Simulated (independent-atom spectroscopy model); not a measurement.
Simulated: angle-resolved photoelectron peak ratio of a uniform film on a substrate, with effective attenuation lengths from TPP-2M inelastic mean free paths (nominal band gaps) corrected for elastic scattering by the single-scattering albedo, Dirac-Hartree-Slater cross sections, magic-angle geometry in the dipole approximation. Angles are from the surface normal. Film SnO₂ (6.8 g/cm³) on Al₂O₃ (3.95 g/cm³), photon energy 5414.7 eV, peaks Sn 2p3/2 (film) and Al 1s (substrate).

Attenuation lengths: 2.06 nm for the film peak in the film, 4.73 nm for the substrate peak in the film and 6.94 nm in the substrate.

Question: The model is R = R∞·[1 − exp(−d/(L_f cos θ))]/exp(−d/(L_s cos θ)), with L_f and L_s the lengths of the film and substrate peaks in the film, and R∞ = 1.512 the ratio of the two bulk signals. How thick is the film?

| emission angle (°) | film/substrate ratio |
| --- | --- |
| 0 | 11.4 |
| 10 | 11.8 |
| 20 | 13.0 |
| 30 | 15.7 |
| 40 | 21.4 |
| 45 | 26.7 |
| 50 | 35.6 |
| 55 | 52.1 |

Answer: d = 9.6 nm. At normal emission 1 − exp(−d/L_f) = 0.991 and exp(−d/L_s) = 0.131, which gives R ≈ 11.4.
